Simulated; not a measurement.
W2C (space group Pbcn)

```
CELL_PARAMETERS angstrom
      4.71013     0.00000     0.00000
      0.00000     6.04508     0.00000
      0.00000     0.00000     5.18352
ATOMIC_POSITIONS crystal
  W  0.24427 0.12330 0.08090
  W  0.75573 0.87670 0.91910
  W  0.25573 0.37670 0.58090
  W  0.74427 0.62330 0.41910
  W  0.74427 0.37670 0.91910
  W  0.25573 0.62330 0.08090
  W  0.75573 0.12330 0.41910
  W  0.24427 0.87670 0.58090
  C  0.50000 0.12167 0.75000
  C  0.50000 0.87833 0.25000
  C  0.00000 0.37833 0.25000
  C  0.00000 0.62167 0.75000
```

This relaxed cell (volume V₀) is scaled evenly in all directions, its shape held. The atoms relax within the cell's symmetry.

All values below come from PBEsol (plane waves to 420 eV, PAW, scalar-relativistic). k mesh 8×6×7 (Γ-centred), Fermi-Dirac smearing 0.05 eV. The energy includes the smearing's −TS. With the shape held, the modulus is that of even scaling; a crystal free to change shape is softer. Spin-orbit coupling is left out, though W is heavy. This structure of W2C comes from the Materials Project and wasn't matched to a measured cell, so whether it has been observed is unchecked. W2C is run without spin polarisation. W2C was relaxed with its symmetry unable to fall. ΔE is measured from the relaxed starting cell. The last digit holds for this mesh only.

| V (Å³/atom) | ΔE (meV/atom) |
|---|---|
| 11.561 | 55.0 |
| 11.709 | 34.4 |
| 11.856 | 18.9 |
| 12.004 | 8.2 |
| 12.152 | 2.0 |
| 12.299 | 0.0 |
| 12.447 | 1.9 |
| 12.594 | 7.6 |
| 12.742 | 16.6 |
| 12.890 | 29.0 |
| 13.037 | 44.3 |

**Question.** What bulk modulus at fixed cell shape B₀ follows from a third-order Birch-Murnaghan fit?

**Answer.** 356 GPa.

**Question.** What is the fitted pressure derivative B₀′?

**Answer.** 4.4.

(A scan under strain: stresses follow from slopes of the energy per volume, elastic moduli from its curvatures.)
